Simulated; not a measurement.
**Computed frozen-phonon scan: hypothetical WGe2 (fluorite type, space group Fm-3m)**

Starting cell, hypothetical WGe₂ (fluorite type, space group Fm-3m):

```
WGe2
1.0
    0.00000     6.04841     6.04841
    3.02420     0.00000     3.02420
    3.02420     3.02420     0.00000
W Ge
2 4
Direct
  0.00000   0.00000   0.00000
  0.50000   0.00000   0.00000
  0.12500   0.25000   0.25000
  0.62500   0.25000   0.25000
  0.37500   0.75000   0.75000
  0.87500   0.75000   0.75000
```

A phonon eigenvector at L = (0.5, 0.0, 0.0) is frozen into this cell: atom i moves by Q times the vector below, so Q is the largest atomic displacement, in Å. The cell is held. (q is in reciprocal vectors of the primitive cell; the cell shown is doubled to hold the pattern.)

```csv
atom,x,y,z
W1,-0.533,0.533,0.533
W2,0.533,-0.533,-0.533
Ge3,0.577,-0.577,-0.577
Ge4,-0.577,0.577,0.577
Ge5,-0.577,0.577,0.577
Ge6,0.577,-0.577,-0.577
```

Calculation: PBEsol (plane waves to 420 eV, PAW, scalar-relativistic). k mesh 13×13×13 (Γ-centred), Fermi-Dirac smearing 0.05 eV. E stands for the smeared free energy. Compression counts positive. With partly filled bands, energies and forces of such displacements shift with the k mesh and the smearing. Spin-orbit coupling is left out, though W is heavy. WGe2 is run without spin polarisation. WGe2 was placed on the fluorite prototype; in this space group it isn't among the measured cells at hand, so it is a hypothetical phase, unless it forms under other conditions. WGe2 was relaxed with its symmetry unable to fall. ΔE is measured from the undisplaced structure.

```
Q (Å)   ΔE (eV/cell)  P (GPa)  −dE/dQ from forces (eV/Å)
------  ------------  -------  -------------------------
-0.660         0.306      0.1                      4.413
-0.550        -0.186      0.2                      4.247
-0.440        -0.557      0.0                      2.253
-0.330        -0.641     -0.2                     -0.800
-0.220        -0.413     -0.2                     -2.897
-0.110        -0.119      0.0                     -2.091
0.000          0.000      0.0                      0.000
0.110         -0.119      0.0                      2.091
0.220         -0.413     -0.2                      2.897
0.330         -0.641     -0.2                      0.800
0.440         -0.557      0.0                     -2.253
0.550         -0.186      0.2                     -4.247
0.660          0.306      0.1                     -4.413
```

Derived quantities:

| Quantity | Value |
|---|---|
| Energy at Q = 0.660 Å | 306 meV/cell |
| Space group of the distorted cell | R-3m (No. 166), lowered from Fm-3m |
| Symmetry of the curve | even: the same for both signs |
| Shape of the curve | a double well: the undisplaced structure is a maximum between two minima |
| Position of the deepest minimum (fit) | 0.36 Å from zero |
| Depth of the well (fit) | 657 meV/cell, cell held fixed |
| Harmonic wavenumber from the curvature (finite differences) | 97i cm⁻¹ |
| Wavenumber by perturbation theory (DFPT, on another k mesh) | 96i cm⁻¹ |

(For displaced atoms, the force is minus the slope of the energy, and its curvature is a force constant, which sets phonon frequencies.)
